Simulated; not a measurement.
**The Cs–La–B system**

Computed with DFT PBE, scalar-relativistic, plane waves, PAW. Settings: cutoff 420 eV, Γ-centred meshes spaced at most about 0.3 Å⁻¹, and about 0.25 Å⁻¹ or finer for metals (2π included), Gaussian smearing. No spin polarisation.

Formation energies are uncorrected and refer to the elements' standard structures at the same level.

All energies are static (0 K, no zero-point motion).

Database cells and invented structures were relaxed alike (other known phases may be missing); the table has the lowest at each composition. The lowest database cell of Cs (-0.003) lies slightly below the reference, and the hull starts from that value.

| phase | lowest structure | reached from | V (Å³/atom) | ΔE_f (eV/atom) | above hull (eV/atom) | gap on mesh (eV) |
| --- | --- | --- | --- | --- | --- | --- |
| Cs3La | P6_3/mcm (No. 193) | TiCl3 type (P6_3/mcm) | 104.3 | 0.396 | 0.398 | 0.00 |
| Cs3La2 | Pm-3m (No. 221) | random cell | 65.7 | 1.195 | 1.196 | 0.00 |
| CsLa3 | P6_3/mcm (No. 193) | RuBr3 type (P6_3/mcm) | 41.1 | 0.579 | 0.580 | 0.00 |
| CsLa5 | P6/mmm (No. 191) | SmCo5 type (P6/mmm) | 45.3 | 0.452 | 0.452 | 0.00 |
| Cs3B | Im-3m (No. 229) | Sb3Au type (Im-3m) | 59.9 | 1.261 | 1.263 | 0.00 |
| La3B2 | Pm-3m (No. 221) | random cell | 27.4 | 0.636 | 0.919 | 0.00 |
| CsB | P6_3/mmc (No. 194) | random cell | 25.6 | 0.412 | 0.414 | 0.00 |
| Cs3B4 | P-43m (No. 215) | Ge3As4 type (P-43m) | 30.5 | 1.130 | 1.131 | 0.00 |
| Cs2B3 | P6/mmm (No. 191) | random cell | 31.1 | 0.310 | 0.311 | 0.00 |
| CsB2 | I4/mmm (No. 139) | Er2Mg type (I4/mmm) | 18.6 | 1.757 | 1.758 | 0.00 |
| Cs2B5 | F-43m (No. 216) | random cell | 28.9 | 2.087 | 2.088 | 0.00 |
| CsB3 | P6_3/mmc (No. 194) | ordered superstructure of hcp | 17.3 | 0.787 | 0.787 | 0.00 |
| LaB4 | P4/mbm (No. 127) | a Materials Project cell | 11.2 | -0.565 | 0.000 | 0.00 |
| CsB5 | Pmmm (No. 47) | random cell | 27.5 | 1.061 | 1.061 | 0.00 |
| LaB6 | Pm-3m (No. 221) | a Materials Project cell | 10.2 | -0.560 | 0.000 | 0.00 |
| CsB7 | P-43m (No. 215) | Si7Ge type (P-43m) | 11.0 | 0.517 | 0.517 | 0.00 |
| Cs4La3B | Cm (No. 8) | a relaxed cell, shaken at random and relaxed again | 67.2 | 0.269 | 0.359 | 0.00 |

On the hull of the phases computed: LaB4, LaB6. The deepest is LaB4 at -0.565 eV/atom.

Cs2B3 in this cell would release 0.31 eV/atom by parting into 40.0 % Cs + 60.0 % B (shares of atoms). Cs4La3B in this cell would release 0.36 eV/atom by parting into 50.0 % Cs + 34.4 % La + 15.6 % LaB4 (shares of atoms). Cs3La in this cell would release 0.40 eV/atom by parting into 75.0 % Cs + 25.0 % La (shares of atoms). Some candidate types were left out of the draw beforehand, so a known form may be missing.
